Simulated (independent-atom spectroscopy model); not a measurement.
**X-ray reflectivity of GaP / V / BaTiO₃ / Sn / GaN**

Calculated: specular X-ray reflectivity by Parratt recursion with Névot-Croce roughness and Henke factors; no beam divergence or background; θ is the grazing angle of incidence, not 2θ. Photon energy 8047.8 eV; layers from the top.

```csv
layer,density (g/cm³),thickness (nm),roughness of its top (nm)
GaP,4.01,4.78,0.75
V,5.5,15.5,0.12
BaTiO₃,5.17,10.8,0.37
Sn,7.3,38.6,0.45
GaN,6.15,substrate,0.38
```

(θ (°), log₁₀ R): (0.060, -0.01), (0.070, -0.01), (0.080, -0.01), (0.090, -0.01), (0.100, -0.01), (0.110, -0.01), (0.120, -0.02), (0.130, -0.02), (0.140, -0.02), (0.150, -0.02), (0.160, -0.02), (0.170, -0.03), (0.180, -0.03), (0.190, -0.03), (0.200, -0.03), (0.210, -0.04), (0.220, -0.04), (0.230, -0.05), (0.240, -0.05), (0.250, -0.06), (0.260, -0.07), (0.270, -0.08), (0.280, -0.10), (0.290, -0.12), (0.300, -0.16), (0.310, -0.22), (0.320, -0.34), (0.330, -0.54), (0.340, -0.63), (0.350, -0.60), (0.360, -0.70), (0.370, -0.99), (0.380, -1.46), (0.390, -2.10), (0.400, -1.99), (0.410, -1.62), (0.420, -1.52), (0.430, -1.55), (0.440, -1.60), (0.450, -1.70)

The reflectivity stays below one half from 0.32° on. Away from its ends the grid shows 2 minima deeper than 0.02 in log₁₀ R, and log₁₀ R is -1.7 at 0.45°.
